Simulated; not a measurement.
Input:

Input:
```yaml
crystal:
  lattice:
    - [3.4600000446, 0.0, 0.0]
    - [-1.7300000223, 2.9964479357, 0.0]
    - [0.0, 0.0, 5.53254]
  atoms:
    - { symbol: Tl, position: [0.3333333333, 0.6666666667, 0.75] }
    - { symbol: Tl, position: [0.6666666667, 0.3333333333, 0.25] }
kpoints:
  mp_grid: { grid: [11, 11, 6] }
basis: { xc_grid: 2 }
hamiltonian:
  xc: pbe
  pseudopotentials: { kind: paw }
scf:
  occupations: { method: gaussian, width: 0.1 }
relax:
  f_tol: 0.02
  max_steps: 150
  cell: {}
output: { eigenvalues: true }
```

Output (shortened):

```
Pseudopotential: Tl, paw, valence charge 13
Functional definition: PBE
Crystal: 2 atoms, lattice volume = 57.360 Å³
Basis set: ecut = 420 eV, 1105 PW (Γ), exchange–correlation on 48×48×80 points (8 copies of the dense FFT grid, shifted against one another)
Bands: 17, of which v1, the nominal top of the filled ones, is band 13 counted from 1 (12 counted from 0)
Symmetry: 24 space group operations
Space group: P63/mmc (ITA 194), of the structure as read, at distance tolerance 3.9e-5 Å
k-points: 64 of 726
SCF iter   1: F=—  HF=-22888.266090 eV  |F-HF|=—  |Δ(HF+E_count)|=         —  Δρ=6.29e-4  dr2=2.68e-4  ethr=1.77e-3  ⟨swp⟩=5.8  Hψ=5332  notcnv=0
preconditioner: auto → Kerker (q_TF=auto, 2.391 Å⁻¹)
SCF iter   2: F=—  HF=-22888.264357 eV  |F-HF|=—  |Δ(HF+E_count)|=   1.73e-3  Δρ=4.01e-4  dr2=1.14e-4  ethr=1.03e-6  ⟨swp⟩=2.1  Hψ=2249  notcnv=0
SCF iter   3: F=—  HF=-22888.264388 eV  |F-HF|=—  |Δ(HF+E_count)|=   3.14e-5  Δρ=1.43e-4  dr2=1.71e-5  ethr=4.38e-7  ⟨swp⟩=1.9  Hψ=1176  notcnv=0
SCF iter   4: F=—  HF=-22888.264386 eV  |F-HF|=—  |Δ(HF+E_count)|=   2.09e-6  Δρ=5.05e-5  dr2=8.04e-7  ethr=6.57e-8  ⟨swp⟩=2.9  Hψ=1908  notcnv=0
iter 5 did not close the SCF: its close was put off for the readings that it lacked (scf_convergence_deferred on its scf_iter line)
SCF iter   5: F=-22888.264387 eV  HF=-22888.264387 eV  |F-HF|=4.59e-8  |Δ(HF+E_count)|=   7.28e-7  Δρ=1.32e-5  dr2=7.69e-8  ethr=3.09e-9  ⟨swp⟩=2.0  Hψ=1907  notcnv=0
SCF iter   6: F=-22888.264387 eV  HF=-22888.264387 eV  |F-HF|=9.95e-9  |Δ(HF+E_count)|=   9.93e-9  Δρ=5.22e-6  dr2=1.30e-8  ethr=2.96e-10  ⟨swp⟩=2.9  Hψ=4341  notcnv=0
SCF 1 converged in 6 iterations: F = -22888.264387 eV  dr2 = 1.30e-8
relax step   1: F+E_penalty+E_count = -22888.26438711 eV  Δ(F+E_penalty+E_count) = +0.000e0 eV  max|allowed force component| = 2.486e-17 eV/Å  Δτ_max = 0.0000 Å  P = +3.040 GPa  Ω = 57.360 Å³  (6 SCF iters, dr2 threshold 1.00e-7 eV, accepted)
Crystal: 2 atoms, lattice volume = 61.708 Å³
Basis set: ecut = 420 eV, 1177 PW (Γ), exchange–correlation on 48×48×80 points (8 copies of the dense FFT grid, shifted against one another)
iter 1 solved again at ethr=6.31e-6 eV; its pass at ethr=3.10e-3 eV (dr2=1.64e-3 eV) is discarded
SCF iter   1: F=—  HF=-22888.308885 eV  |F-HF|=—  |Δ(HF+E_count)|=         —  Δρ=1.38e-3  dr2=1.77e-3  ethr=6.31e-6  ⟨swp⟩=1.4  Hψ=6672  notcnv=0
preconditioner: auto → Kerker (q_TF=auto, 2.362 Å⁻¹)
SCF iter   2: F=—  HF=-22888.308415 eV  |F-HF|=—  |Δ(HF+E_count)|=   4.70e-4  Δρ=8.12e-4  dr2=5.64e-4  ethr=6.31e-6  ⟨swp⟩=2.0  Hψ=1860  notcnv=0
SCF iter   3: F=—  HF=-22888.308262 eV  |F-HF|=—  |Δ(HF+E_count)|=   1.53e-4  Δρ=2.11e-4  dr2=2.68e-5  ethr=2.17e-6  ⟨swp⟩=2.9  Hψ=1953  notcnv=0
SCF iter   4: F=—  HF=-22888.308259 eV  |F-HF|=—  |Δ(HF+E_count)|=   3.61e-6  Δρ=3.31e-5  dr2=4.64e-7  ethr=1.03e-7  ⟨swp⟩=2.0  Hψ=1920  notcnv=0
SCF iter   5: F=-22888.308259 eV  HF=-22888.308259 eV  |F-HF|=2.72e-8  |Δ(HF+E_count)|=   7.08e-7  Δρ=6.08e-6  dr2=1.92e-8  ethr=7.69e-10  ⟨swp⟩=5.0  Hψ=4395  notcnv=0
SCF 2 converged in 5 iterations: F = -22888.308259 eV  dr2 = 1.92e-8
relax step   2: F+E_penalty+E_count = -22888.30825929 eV  Δ(F+E_penalty+E_count) = -4.387e-2 eV  max|allowed force component| = 2.588e-17 eV/Å  Δτ_max = 0.0000 Å  P = +0.475 GPa  Ω = 61.708 Å³  energy of the carried Pulay correction = -1.185e-3 eV  (5 SCF …
Crystal: 2 atoms, lattice volume = 62.638 Å³
Basis set: ecut = 420 eV, 1225 PW (Γ), exchange–correlation on 48×48×80 points (8 copies of the dense FFT grid, shifted against one another)
iter 1 solved again at ethr=4.08e-7 eV; its pass at ethr=3.10e-3 eV (dr2=1.06e-4 eV) is discarded
SCF iter   1: F=—  HF=-22888.310348 eV  |F-HF|=—  |Δ(HF+E_count)|=         —  Δρ=3.18e-4  dr2=1.01e-4  ethr=4.08e-7  ⟨swp⟩=2.2  Hψ=7207  notcnv=0
preconditioner: auto → Kerker (q_TF=auto, 2.356 Å⁻¹)
SCF iter   2: F=—  HF=-22888.310323 eV  |F-HF|=—  |Δ(HF+E_count)|=   2.52e-5  Δρ=2.01e-4  dr2=3.84e-5  ethr=3.88e-7  ⟨swp⟩=2.0  Hψ=1848  notcnv=0
SCF iter   3: F=—  HF=-22888.310316 eV  |F-HF|=—  |Δ(HF+E_count)|=   7.53e-6  Δρ=5.26e-5  dr2=2.56e-6  ethr=1.48e-7  ⟨swp⟩=2.1  Hψ=1920  notcnv=0
SCF iter   4: F=-22888.310316 eV  HF=-22888.310316 eV  |F-HF|=3.67e-8  |Δ(HF+E_count)|=   6.78e-8  Δρ=1.05e-5  dr2=7.20e-8  ethr=7.69e-10  ⟨swp⟩=2.9  Hψ=4297  notcnv=0
SCF 3 converged in 4 iterations: F = -22888.310316 eV  dr2 = 7.20e-8
relax step   3: F+E_penalty+E_count = -22888.31031584 eV  Δ(F+E_penalty+E_count) = -2.057e-3 eV  max|allowed force component| = 3.267e-17 eV/Å  Δτ_max = 0.0000 Å  P = +0.089 GPa  Ω = 62.638 Å³  energy of the carried Pulay correction = -1.421e-3 eV  (4 SCF …
Crystal: 2 atoms, lattice volume = 63.093 Å³
iter 1 solved again at ethr=2.73e-7 eV; its pass at ethr=3.10e-3 eV (dr2=7.10e-5 eV) is discarded
SCF iter   1: F=—  HF=-22888.310930 eV  |F-HF|=—  |Δ(HF+E_count)|=         —  Δρ=2.36e-4  dr2=5.99e-5  ethr=2.73e-7  ⟨swp⟩=2.5  Hψ=7139  notcnv=0
preconditioner: auto → Kerker (q_TF=auto, 2.354 Å⁻¹)
SCF iter   2: F=—  HF=-22888.310920 eV  |F-HF|=—  |Δ(HF+E_count)|=   1.00e-5  Δρ=1.64e-4  dr2=2.89e-5  ethr=2.30e-7  ⟨swp⟩=1.0  Hψ=1088  notcnv=0
SCF iter   3: F=—  HF=-22888.310916 eV  |F-HF|=—  |Δ(HF+E_count)|=   4.10e-6  Δρ=3.13e-5  dr2=1.01e-6  ethr=1.11e-7  ⟨swp⟩=2.2  Hψ=1909  notcnv=0
SCF iter   4: F=-22888.310916 eV  HF=-22888.310916 eV  |F-HF|=2.75e-8  |Δ(HF+E_count)|=   1.37e-7  Δρ=8.66e-6  dr2=3.70e-8  ethr=4.40e-10  ⟨swp⟩=2.8  Hψ=4312  notcnv=0
SCF 4 converged in 4 iterations: F = -22888.310916 eV  dr2 = 3.70e-8
relax step   4: F+E_penalty+E_count = -22888.31091611 eV  Δ(F+E_penalty+E_count) = -6.003e-4 eV  max|allowed force component| = 6.505e-17 eV/Å  Δτ_max = 0.0000 Å  P = -0.066 GPa  Ω = 63.093 Å³  energy of the carried Pulay correction = -1.533e-3 eV  (4 SCF …
Crystal: 2 atoms, lattice volume = 63.026 Å³
Basis set: ecut = 420 eV, 1231 PW (Γ), exchange–correlation on 48×48×80 points (8 copies of the dense FFT grid, shifted against one another)
iter 1 solved again at ethr=3.02e-7 eV; its pass at ethr=3.10e-3 eV (dr2=7.85e-5 eV) is discarded
SCF iter   1: F=—  HF=-22888.311148 eV  |F-HF|=—  |Δ(HF+E_count)|=         —  Δρ=1.26e-4  dr2=1.70e-5  ethr=3.02e-7  ⟨swp⟩=3.2  Hψ=7113  notcnv=0
preconditioner: auto → Kerker (q_TF=auto, 2.354 Å⁻¹)
SCF iter   2: F=—  HF=-22888.311145 eV  |F-HF|=—  |Δ(HF+E_count)|=   2.96e-6  Δρ=9.04e-5  dr2=9.06e-6  ethr=6.54e-8  ⟨swp⟩=1.0  Hψ=1088  notcnv=0
SCF iter   3: F=—  HF=-22888.311144 eV  |F-HF|=—  |Δ(HF+E_count)|=   9.76e-7  Δρ=2.32e-5  dr2=6.22e-7  ethr=3.48e-8  ⟨swp⟩=1.0  Hψ=1092  notcnv=0
SCF iter   4: F=-22888.311144 eV  HF=-22888.311144 eV  |F-HF|=3.33e-9  |Δ(HF+E_count)|=   1.83e-8  Δρ=3.49e-6  dr2=6.11e-9  ethr=4.13e-10  ⟨swp⟩=2.4  Hψ=4134  notcnv=0
SCF 5 converged in 4 iterations: F = -22888.311144 eV  dr2 = 6.11e-9
relax step   5: F+E_penalty+E_count = -22888.31114449 eV  Δ(F+E_penalty+E_count) = -2.284e-4 eV  max|allowed force component| = 3.007e-17 eV/Å  Δτ_max = 0.0000 Å  P = -0.015 GPa  Ω = 63.026 Å³  energy of the carried Pulay correction = -1.517e-3 eV  (4 SCF …
Crystal: 2 atoms, lattice volume = 63.026 Å³
Basis set: ecut = 420 eV, 1231 PW (Γ), exchange–correlation on 50×50×80 points (8 copies of the dense FFT grid, shifted against one another)
iter 1 solved again at ethr=8.60e-8 eV; its pass at ethr=3.10e-3 eV (dr2=2.24e-5 eV) is discarded
SCF iter   1: F=—  HF=-22888.312465 eV  |F-HF|=—  |Δ(HF+E_count)|=         —  Δρ=1.55e-4  dr2=2.94e-6  ethr=8.60e-8  ⟨swp⟩=3.0  Hψ=8382  notcnv=0
preconditioner: auto → Kerker (q_TF=auto, 2.354 Å⁻¹)
SCF iter   2: F=—  HF=-22888.312476 eV  |F-HF|=—  |Δ(HF+E_count)|=   1.07e-5  Δρ=7.84e-5  dr2=5.83e-7  ethr=1.13e-8  ⟨swp⟩=2.0  Hψ=1720  notcnv=0
SCF iter   3: F=—  HF=-22888.312479 eV  |F-HF|=—  |Δ(HF+E_count)|=   3.57e-6  Δρ=1.43e-5  dr2=3.44e-8  ethr=2.24e-9  ⟨swp⟩=2.0  Hψ=1920  notcnv=0
SCF iter   4: F=—  HF=-22888.312479 eV  |F-HF|=—  |Δ(HF+E_count)|=   8.89e-8  Δρ=6.33e-7  dr2=3.77e-10  ethr=1.32e-10  ⟨swp⟩=3.0  Hψ=1924  notcnv=0
SCF iter   5: F=—  HF=-22888.312479 eV  |F-HF|=—  |Δ(HF+E_count)|=  1.82e-11  Δρ=2.70e-7  dr2=4.63e-11  ethr=1.00e-12  ⟨swp⟩=5.1  Hψ=4724  notcnv=0
SCF iter   6: F=-22888.312479 eV  HF=-22888.312479 eV  |F-HF|=0.00e0  |Δ(HF+E_count)|=  3.64e-12  Δρ=6.31e-8  dr2=4.74e-12  ethr=1.00e-12  ⟨swp⟩=5.0  Hψ=4019  notcnv=0
SCF 6 converged in 6 iterations: F = -22888.312479 eV  dr2 = 4.74e-12
relax step   6: F+E_penalty+E_count = -22888.31247925 eV  Δ(F+E_penalty+E_count) = -1.335e-3 eV  max|allowed force component| = 3.701e-17 eV/Å  Δτ_max = 0.0000 Å  P = -0.029 GPa  Ω = 63.026 Å³  stress off target by 4.33e-2 GPa  SCF on the basis re-selected at …
basis re-selected at this cell: Δ(F+E_penalty+E_count) = -1.335e-3 eV, ΔP = -0.014 GPa vs the last step
the relaxation is at rest under the 24 symmetry operations that the run kept from its start: a minimum is not shown …
SCF converged after 6 iterations
Free energy (F): -22888.312479 eV
Harris-Foulkes:  -22888.312479 eV  (|F-HF|=0.00e0)
Internal energy: -22888.305736 eV  (E = F + TS)
E sigma→0 (E₀):  -22888.309108 eV
Entropy (-TS):   -0.006743 eV (-3.371 meV/atom)
Fermi energy:    9.041447 eV
--- Per-component energies (eV) ---
  E_band       = -15.851511
  E_kinetic    = 665.989887
  E_local      = -1862.322391  (includes V_loc(G=0)·N_el)
  E_nonlocal   = 634.257127
  E_hartree    = 687.318924
  E_xc         = -461.038365
  E_vxc        = -283.634584  (∫ρ·V_xc dr)
  E_paw        = -20327.848939  (= ΣΔE_a)
  E_vpaw       = -544.779405  (= ΣTr[D̂ρ^β])
  E_aug_tail   = 0.000066  (compensation charges beyond the density's cutoff)
  E_ewald      = -2224.662045
  E_smearing   = -0.006743  (= −TS)
  E_closure    = 0.000000  (closes the sum)
  Σ components = -22888.312479   (vs F -22888.312479, Δ=0.00e0)
  [band-id]    e_kinetic+e_local+e_nonlocal+2·e_hartree+e_vxc+e_vpaw+e_augmentation_tail = -15.851452   (vs E_band -15.851511, Δ=5.92e-5)
--- Forces (eV/Å), atoms counted from 1 ---
  atom   1  Tl     0.00000000     0.00000000     0.00000000
  atom   2  Tl     0.00000000     0.00000000     0.00000000
  max |Σ_I F_I| component: 9.25e-18 eV/Å
--- Stress (GPa, compression-positive) ---
       -0.021369       0.000000       0.000000
        0.000000      -0.021369       0.000000
        0.000000       0.000000      -0.043256
  P = ⅓ Tr σ = -0.0287 GPa (-0.287 kbar)
--- Band table (eV; the first three rows and the last of 64) ---
  k-point 0: bands = ["-2.5356", "-2.3709", "-2.3709", "-2.3675", "-2.3282", "-2.3282", "-2.2978", "-2.2978", "-2.0121", "-2.0121", "-0.3215", "4.1132", "6.6911", "16.2307", "16.2307", "18.1570", "18.1570"]
  k-point 1: bands = ["-2.5204", "-2.3959", "-2.3959", "-2.3717", "-2.3421", "-2.3421", "-2.2507", "-2.2507", "-2.0201", "-2.0201", "-0.1783", "3.2773", "7.8152", "16.3472", "16.3472", "17.7928", "18.0289"]
  k-point 2: bands = ["-2.4806", "-2.4131", "-2.4131", "-2.3913", "-2.3738", "-2.3738", "-2.1733", "-2.1733", "-2.0483", "-2.0483", "0.2610", "2.0419", "9.9121", "15.0556", "16.6778", "16.6778", "17.6623"]
  k-point 63: bands = ["-2.5047", "-2.5047", "-2.3271", "-2.3271", "-2.2619", "-2.2619", "-2.1702", "-2.1702", "-2.0023", "-2.0023", "4.7400", "4.7400", "8.1141", "8.1141", "9.7745", "9.7745", "16.2602"]
--- Relaxed structure (5 steps of the walk, 5 accepted, 1 SCFs on fresh bases) ---
  F+E_penalty+E_count = -22888.31247925 eV   max|allowed force component| = 3.701e-17 eV/Å   (the final SCF, on the basis selected at the relaxed cell)
  cell:  # Å, volume = 63.0257 Å³
    - [3.5930350532544035, 0.0, -3.672905919117619e-18]
    - [-1.7965175266272018, 3.111659632806287, 1.836452959558809e-18]
    - [-5.8729764889839e-18, 0.0, 5.637211440613654]
  atoms:
    - { symbol: Tl, position: [0.33333333333333337, 0.6666666666666667, 0.75] }
    - { symbol: Tl, position: [0.6666666666666667, 0.33333333333333337, 0.25] }
```

Cost: roughly 19 core-seconds on shared cores.

Space group P6_3/mmc (hcp (Mg type)). The PBE relaxation kept the symmetry of its start. Scalar-relativistic: spin–orbit coupling is off unless named, which matters more the heavier the elements.

Potentials: the later of the program's two PAW sets.

The program is a plane-wave DFT code.
